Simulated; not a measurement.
In PBEsol (plane waves, PAW), ZnCl2 in the tetragonal phase (I-42d; Zn on 4a, Cl on 8d) relaxes to a = 5.593 Å, c = 9.949 Å. Zn has 4 nearest neighbours from 2.27 Å (tetrahedral); Cl has 2 nearest neighbours from 2.27 Å (bent). Its formation energy from the elements is -1.12 eV/atom, with no fitted shifts.

The Kohn–Sham gap is 4.06 eV (direct). The valence maximum lies at Γ and the conduction minimum at Γ. Electrons at the band edge weigh 0.44 mₑ (isotropic). The hole mass is 0.68, 1.7, 1.7 mₑ (principal values).

The bulk modulus is 6.5 GPa. Perturbation theory gives ε∞ = 2.95 (xx = yy), 3.06 (zz). Born charges are Zn +1.94, Cl -0.97 e. Bader charges are Zn +1.08, Cl -0.54 e.

Its axis ratio c/a = 1.78 departs by over 6 % from that of the usual cell of this phase: another minimum, or an error of the functional. The PBEsol relaxation kept the symmetry of its start; whether a distortion lowers the energy is not shown. The references are the lowest solids computed at this level, not always the standard phases (solids in place of the gases).

Potentials: the later of the program's two PAW sets.
